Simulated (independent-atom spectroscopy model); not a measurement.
# Ion backscattering of Sr₅In₃

Material: Sr₅In₃, density 4.138 g/cm³ (from a cell in the Crystallography Open Database). Simulated ion backscattering from a thin film (Rutherford cross sections with L'Ecuyer screening, mean atomic weights, no energy loss or resonances); ideal resolution, and atoms about as light as the ion give no peak.

Conditions: 0.1 MeV ¹H ions, scattering angle 120°.

```csv
energy (keV),assignment,relative intensity,kinematic factor,cross section (b/sr)
96.6,Sr,100.0,0.9661,312
97.4,In,97.1,0.9740,504
```

Question: How do the shares of the listed intensity compare with the atomic fractions?

Answer: Sr: 50.7 % of the intensity, 62.5 % of the atoms; In: 49.3 % of the intensity, 37.5 % of the atoms. The Rutherford cross section grows roughly as Z².
